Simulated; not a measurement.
AuCu3-type ThTl3

Method: LDA, scalar-relativistic; no spin polarisation; PAW, 420 eV, 8×8×8 k-mesh, Gaussian smearing of 0.05 eV; PAW files: the program's generated set soft_2.

```
CELL_PARAMETERS angstrom
4.70003 0.00000 0.00000
0.00000 4.70003 0.00000
0.00000 0.00000 4.70003
ATOMIC_POSITIONS crystal
Th 0.00000 0.00000 0.00000
Tl 0.00000 0.50000 0.50000
Tl 0.50000 0.50000 0.00000
Tl 0.50000 0.00000 0.50000
```

The start was a prototype's sites filled with these elements; the Crystallography Open Database holds the compound in this structure.

Cell and atoms are those of this level's equilibrium.

The cell has space group Pm-3m (read at 0.01 Å). In it the stress is 0.03, 0.03, 0.03, 0.00, 0.00, 0.00 GPa and the largest force component 0.000 eV/Å. Each change below starts from this cell, without further relaxation. Stress is in GPa, positive in compression, in the order xx, yy, zz, yz, xz, xy; energies are counted from the cell above and are free energies with the smearing's entropy, which match forces and stress in a metal.

Task: What happens when atom 3 (Tl) is moved by 0.05 Å along x?

Result: The energy changes by 5.6 meV per cell, and the force on it along the shift is -0.222 eV/Å (−F/u = 4.44 eV/Å²). Stress: 0.06, 0.08, 0.05, 0.00, 0.00, 0.00.
```tsv
atom	Fx (eV/Å)	Fy	Fz
Th1	0.169	0.000	0.000
Tl2	0.076	0.000	0.000
Tl3	-0.222	0.000	0.000
Tl4	-0.023	0.000	0.000
```
In a harmonic crystal the energy would rise by −½F·u = ½ × 4.44 × 0.05² eV = 5.6 meV, which matches.

Task: A single strain component, atoms carried along, gave the stress 2.18, 1.47, 1.47, 0.00, 0.00, 0.00. Which component, and about how large?

Result: An engineering strain of -2 % in xx; the energy changes by 13.1 meV per cell.

These numbers lack spin–orbit coupling.

Timing: 3 timed runs behind this (LDA single point; inputs of 4 atoms) took 3.4 to 10 s of wall time each, on 4 threads (processor not recorded). Launch command: `dft run input.yaml --threads 4 --pin off --max-ram 4096MiB --backend cpu --events-out ev --progress --plain --runs-dir out`. The program was a development build.
